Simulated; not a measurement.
An unnamed-code run. Input:

Unnamed-code input:
```yaml
crystal:
  lattice:
    - [-3.6065521932, 6.965342974, 3.4445310257]
    - [3.6065521932, -6.965342974, 3.4445310257]
    - [3.6065521932, 6.965342974, -3.4445310257]
  atoms:
    - { symbol: K, position: [0.859684084, 0.6839192223, 0.5436033063] }
    - { symbol: K, position: [0.140315916, 0.3160807777, 0.4563966937] }
    - { symbol: K, position: [0.640315916, 0.1839192223, 0.8242351382] }
    - { symbol: K, position: [0.359684084, 0.8160807777, 0.1757648618] }
    - { symbol: Zn, position: [0.75, 0.75, 0.0] }
    - { symbol: Zn, position: [0.25, 0.25, 0.0] }
    - { symbol: Te, position: [0.6074117809, 0.6940022067, 0.3014139877] }
    - { symbol: Te, position: [0.3925882191, 0.3059977933, 0.6985860123] }
    - { symbol: Te, position: [0.8925882191, 0.1940022067, 0.0865904258] }
    - { symbol: Te, position: [0.1074117809, 0.8059977933, 0.9134095742] }
kpoints:
  mp_grid: { grid: [6, 6, 6] }
  band_path:
    path:
      - [[0.0, 0.0, 0.0], [0.5, -0.5, 0.5], [0.3170254039, -0.3170254039, 0.6829745961]]  # Γ-X-F_0
      - [[-0.3170254039, 0.3170254039, 0.3170254039], [0.0, 0.0, 0.0], [0.311138559, 0.311138559, -0.311138559]]  # Σ_0-Γ-Λ_0
      - [[0.688861441, -0.311138559, 0.311138559], [0.5, -0.5, 0.5]]  # G_0-X
      - [[0.0, 0.0, 0.0], [0.0, 0.5, 0.0], [0.25, 0.25, 0.25], [0.5, 0.0, 0.0], [0.0, 0.0, 0.0], [0.0, 0.0, 0.5], [0.25, 0.25, 0.25]]  # Γ-R-W-S-Γ-T-W
      - [VBM, CBM]
    npoints: 10
basis: { xc_grid: 2 }
hamiltonian:
  xc: pbesol
  pseudopotentials: { kind: paw }
scf:
  n_extra_bands: 20
  convergence: { dr2_threshold: 0.0000000001 }
  occupations: { method: fixed }
checkpoint: { write: static.run }
output:
  forces: true
  stress: true
  eigenvalues: true
  cutoff_correction: 700 eV
  dos:
    e_range: [-15.0, 12.0]
    de: 0.05
    nscf_kmesh: { grid: [9, 9, 9] }
    projected: { site_lists: { cell: [K, Te, Zn] } }
```

Output (shortened):

```
Pseudopotentials: kind: paw
Pseudopotential: K, paw, valence charge 9
Pseudopotential: Zn, paw, valence charge 12
Pseudopotential: Te, paw, valence charge 16
Functional definition: PBEsol
Crystal: 10 atoms, lattice volume = 346.119 Å³
Basis set: ecut = 420 eV, 6789 PW (Γ), exchange–correlation on 120×120×120 points (8 copies of the dense FFT grid, shifted against one another)
Bands: 82, of which v1, the nominal top of the filled ones, is band 62 counted from 1 (61 counted from 0)
Symmetry: 8 space group operations
Space group: Ibam (ITA 72), of the structure as read, at distance tolerance 7.0e-5 Å
k-points: 46 of 216
PAW frozen core: K, regenerated for the run's functional, and the local potential with it
PAW frozen core: Zn, regenerated for the run's functional, and the local potential with it
PAW frozen core: Te, regenerated for the run's functional, and the local potential with it
Initial wavefunctions: pseudopotential atomic-orbital guess
Eigensolver: davidson
Functional: x = pbesol(κ = 0.804, μ = 0.12345679012345678), c = pbesol(β = 0.046)
SCF iter   1: F=—  HF=-40240.399323 eV  |F-HF|=—  |Δ(HF+E_count)|=         —  Δρ=2.36e-3  dr2=1.71e-2  ethr=1.77e-3  ⟨swp⟩=5.1  Hψ=13107  notcnv=0  defer=801
all-band conjugate gradients solve this SCF's bands
preconditioner: auto → Resta (q_TF=auto, 2.299 Å⁻¹)
SCF iter   2: F=—  HF=-40240.391166 eV  |F-HF|=—  |Δ(HF+E_count)|=   8.16e-3  Δρ=1.05e-3  dr2=4.44e-3  ethr=1.38e-5  ⟨swp⟩=2.4  Hψ=6173  notcnv=0  defer=828
SCF iter   3: F=—  HF=-40240.390915 eV  |F-HF|=—  |Δ(HF+E_count)|=   2.51e-4  Δρ=6.95e-4  dr2=1.37e-3  ethr=3.58e-6  ⟨swp⟩=3.0  Hψ=5374  notcnv=0  defer=828
SCF iter   4: F=—  HF=-40240.390736 eV  |F-HF|=—  |Δ(HF+E_count)|=   1.80e-4  Δρ=1.76e-4  dr2=1.61e-4  ethr=1.10e-6  ⟨swp⟩=2.0  Hψ=4184  notcnv=0  defer=828
SCF iter   5: F=—  HF=-40240.390814 eV  |F-HF|=—  |Δ(HF+E_count)|=   7.87e-5  Δρ=8.63e-5  dr2=5.61e-5  ethr=1.30e-7  ⟨swp⟩=2.0  Hψ=6022  notcnv=0  defer=749
SCF iter   6: F=—  HF=-40240.390801 eV  |F-HF|=—  |Δ(HF+E_count)|=   1.32e-5  Δρ=2.63e-5  dr2=2.60e-6  ethr=4.52e-8  ⟨swp⟩=3.0  Hψ=5913  notcnv=0  defer=665
SCF iter   7: F=—  HF=-40240.390825 eV  |F-HF|=—  |Δ(HF+E_count)|=   2.41e-5  Δρ=7.44e-6  dr2=2.44e-7  ethr=2.10e-9  ⟨swp⟩=2.7  Hψ=5874  notcnv=0  defer=630
SCF iter   8: F=—  HF=-40240.390825 eV  |F-HF|=—  |Δ(HF+E_count)|=   1.78e-7  Δρ=2.39e-6  dr2=5.00e-8  ethr=1.96e-10  ⟨swp⟩=2.0  Hψ=6022  notcnv=0  defer=630
SCF iter  11: F=-40240.390825 eV  HF=-40240.390825 eV  |F-HF|=1.46e-11  |Δ(HF+E_count)|=  8.73e-11  Δρ=7.82e-8  dr2=2.10e-11  ethr=1.00e-12  ⟨swp⟩=17.3  Hψ=26056  notcnv=0
SCF 1 converged in 11 iterations: F = -40240.390825 eV  dr2 = 2.10e-11
NSCF: frozen V_eff on 46 k-points
NSCF: frozen V_eff on 46 k-points
NSCF: frozen V_eff on 46 k-points
NSCF: frozen V_eff on 27 k-points
NSCF: frozen V_eff on 8 k-points
NSCF: frozen V_eff on 14 k-points
NSCF: frozen V_eff on 12 k-points
NSCF: frozen V_eff on 4 k-points
NSCF: frozen V_eff on 6 k-points
NSCF: frozen V_eff on 6 k-points
NSCF: frozen V_eff on 4 k-points
NSCF: frozen V_eff on 2 k-points
NSCF: frozen V_eff on 125 k-points
NSCF: frozen V_eff on 125 k-points
SCF converged after 11 iterations
Free energy (F): -40240.390825 eV
Harris-Foulkes:  -40240.390825 eV  (|F-HF|=1.46e-11)
Internal energy: -40240.390825 eV  (E = F + TS)
E sigma→0 (E₀):  -40240.390825 eV
Estimated correction to a cutoff of 700 eV: -0.008643 eV
Fermi energy:    4.783777 eV
--- Per-component energies (eV) ---
  E_band       = -1607.872066
  E_kinetic    = 2004.245433
  E_local      = -13944.799452  (includes V_loc(G=0)·N_el)
  E_nonlocal   = 54.538430
  E_hartree    = 6945.554272
  E_xc         = -1300.188363
  E_vxc        = -1178.386045  (∫ρ·V_xc dr)
  E_paw        = -24969.863976  (= ΣΔE_a)
  E_vpaw       = -2434.577297  (= ΣTr[D̂ρ^β])
  E_aug_tail   = -0.001503  (compensation charges beyond the density's cutoff)
  E_ewald      = -9033.401178
  E_core_change = 3.525511  (= ΣΔE_core)
  E_smearing   =  0.000000  (= −TS)
  E_closure    =  0.000000  (closes the sum)
  Σ components = -40240.390825   (vs F -40240.390825, Δ=0.00e0)
  [band-id]    e_kinetic+e_local+e_nonlocal+2·e_hartree+e_vxc+e_vpaw+e_augmentation_tail = -1607.871891   (vs E_band -1607.872066, Δ=1.76e-4)
--- Forces (eV/Å), atoms counted from 1 ---
  atom   1  K      0.00015775    -0.00000342     0.00000000
  atom   2  K     -0.00015775     0.00000342     0.00000000
  atom   3  K      0.00015775     0.00000342     0.00000000
  atom   4  K     -0.00015775    -0.00000342     0.00000000
  atom   5  Zn     0.00000000     0.00000000     0.00000000
  atom   6  Zn     0.00000000     0.00000000     0.00000000
  atom   7  Te     0.00007138    -0.00018139     0.00000000
  atom   8  Te    -0.00007138     0.00018139     0.00000000
  atom   9  Te     0.00007138     0.00018139     0.00000000
  atom  10  Te    -0.00007138    -0.00018139     0.00000000
  max |Σ_I F_I| component: 4.34e-19 eV/Å
--- Stress (GPa, compression-positive) ---
       -0.001695       0.000000       0.000000
        0.000000      -0.000148       0.000000
        0.000000       0.000000      -0.001515
  P = ⅓ Tr σ = -0.0011 GPa (-0.011 kbar)
  The stress holds the Pulay correction. Without it, at fixed plane waves, as pw.x and ABINIT print it: P = -0.0214 GPa
  The stress includes an estimate of the error left by incomplete SCF convergence (largest component  0.0000 GPa; it does not cover the PAW one-centre terms).
--- Band table (eV; the first three rows and the last of 46) ---
  k-point 0: bands = ["-30.4477", "-30.4468", "-30.4467", "-30.4467", "-30.4407", "-30.4406", "-30.4393", "-30.4393", "-30.3696", "-30.3693", "-30.3691", "-30.3691", "-30.3691", "-30.3688", "-30.3688", "-30.3686", "-30.3497", "-30.3495", "-30.3490", "-30.3490", "-24.8141", "-24.8098", "-24.8079", "-24.8075", "-8.4553", "-8.4418", "-8.4285", "-8.4276", "-8.4123", "-8.4063", "-8.4041", "-8.3968", "-8.3939", "-8.3832", "-8.3561", "-8.3515", "-5.6247", "-4.9079", "-4.8970", "-4.8228", "-1.6568", "-1.5641", "-1.5230", "-1.5176", "-1.4925", "-1.4817", "-1.4566", "-1.4463", "-1.4026", "-1.3865", "0.9258", "1.0812", "2.4040", "3.1247", "3.3096", "3.4081", "3.4313", "3.6475", "4.3996", "4.6680", "4.7622", "4.7838", "6.9195", "7.4800", "7.9837", "8.8574", "9.0147", "9.0376", "9.2347", "9.2703", "9.6776", "9.8247", "9.9549", "10.1812", "10.8730", "10.9837", "11.0141", "11.1557", "11.1728", "11.8299", "11.9522", "12.0252"]
  k-point 1: bands = ["-30.4477", "-30.4468", "-30.4467", "-30.4467", "-30.4407", "-30.4406", "-30.4393", "-30.4393", "-30.3696", "-30.3693", "-30.3691", "-30.3691", "-30.3691", "-30.3688", "-30.3688", "-30.3686", "-30.3497", "-30.3495", "-30.3490", "-30.3490", "-24.8138", "-24.8101", "-24.8079", "-24.8076", "-8.4549", "-8.4411", "-8.4371", "-8.4282", "-8.4199", "-8.4058", "-8.4006", "-8.3946", "-8.3887", "-8.3847", "-8.3595", "-8.3527", "-5.5925", "-4.9102", "-4.8877", "-4.8314", "-1.6556", "-1.5640", "-1.5231", "-1.5175", "-1.4925", "-1.4822", "-1.4627", "-1.4462", "-1.4026", "-1.3859", "0.9261", "1.0872", "2.3603", "3.1444", "3.2900", "3.3835", "3.4086", "3.7301", "4.3920", "4.4962", "4.6314", "4.7304", "7.3057", "7.5577", "8.0908", "8.6434", "8.9342", "9.0379", "9.3132", "9.5093", "9.5954", "10.0476", "10.1072", "10.2310", "10.8758", "10.9952", "11.0961", "11.3384", "11.4949", "11.5183", "11.6788", "11.8939"]
  k-point 2: bands = ["-30.4477", "-30.4468", "-30.4467", "-30.4467", "-30.4407", "-30.4406", "-30.4393", "-30.4393", "-30.3695", "-30.3693", "-30.3691", "-30.3691", "-30.3691", "-30.3688", "-30.3688", "-30.3686", "-30.3497", "-30.3495", "-30.3490", "-30.3490", "-24.8131", "-24.8109", "-24.8079", "-24.8076", "-8.4532", "-8.4497", "-8.4415", "-8.4326", "-8.4232", "-8.4076", "-8.4030", "-8.3892", "-8.3888", "-8.3819", "-8.3667", "-8.3514", "-5.5236", "-4.9095", "-4.8814", "-4.8466", "-1.6529", "-1.5638", "-1.5232", "-1.5173", "-1.4926", "-1.4873", "-1.4711", "-1.4462", "-1.4025", "-1.3847", "0.9268", "1.1049", "2.2814", "3.1809", "3.2254", "3.3725", "3.3899", "3.8329", "4.0500", "4.4510", "4.5534", "4.6315", "7.5998", "7.9411", "8.3534", "8.7931", "8.8879", "8.9971", "9.2864", "9.6502", "9.9566", "10.0927", "10.4432", "10.4907", "10.5041", "11.0257", "11.0263", "11.0855", "11.3510", "11.3760", "11.7002", "11.9186"]
  k-point 45: bands = ["-30.4478", "-30.4468", "-30.4467", "-30.4467", "-30.4407", "-30.4407", "-30.4393", "-30.4393", "-30.3696", "-30.3693", "-30.3691", "-30.3691", "-30.3691", "-30.3688", "-30.3688", "-30.3686", "-30.3497", "-30.3495", "-30.3490", "-30.3490", "-24.8129", "-24.8111", "-24.8078", "-24.8076", "-8.4675", "-8.4529", "-8.4299", "-8.4100", "-8.4042", "-8.4021", "-8.4006", "-8.3906", "-8.3887", "-8.3838", "-8.3687", "-8.3664", "-5.5107", "-4.9496", "-4.9281", "-4.8691", "-1.6506", "-1.5640", "-1.5228", "-1.5171", "-1.5089", "-1.4941", "-1.4672", "-1.4465", "-1.4026", "-1.3935", "0.9056", "1.1938", "2.5632", "3.3022", "3.4787", "3.4818", "3.6088", "3.6182", "3.7987", "4.5128", "4.5725", "4.6005", "6.8163", "7.9084", "8.4256", "8.4871", "8.4958", "8.5392", "8.7471", "8.8863", "10.1673", "10.5012", "10.6453", "10.7086", "11.1044", "11.1069", "11.3483", "11.4800", "11.5228", "11.7085", "11.7410", "11.7960"]
  band table: 82 of 82 bands, residual norms ≤ 1.0e-3 eV
```

Cost: around 8 core-minutes (rough) on shared cores.

The workflow started from a Materials Project entry (that database holds measured and hypothetical structures alike); the Crystallography Open Database copy checked does not list it. Its standing as an ambient phase is unchecked. The PBEsol relaxation kept the symmetry of its start; its stability against distortions is not shown here. Scalar-relativistic: spin–orbit coupling is off unless named, which matters more the heavier the elements.

Potentials: the later of the program's two PAW sets.

The unnamed code is a plane-wave DFT program.
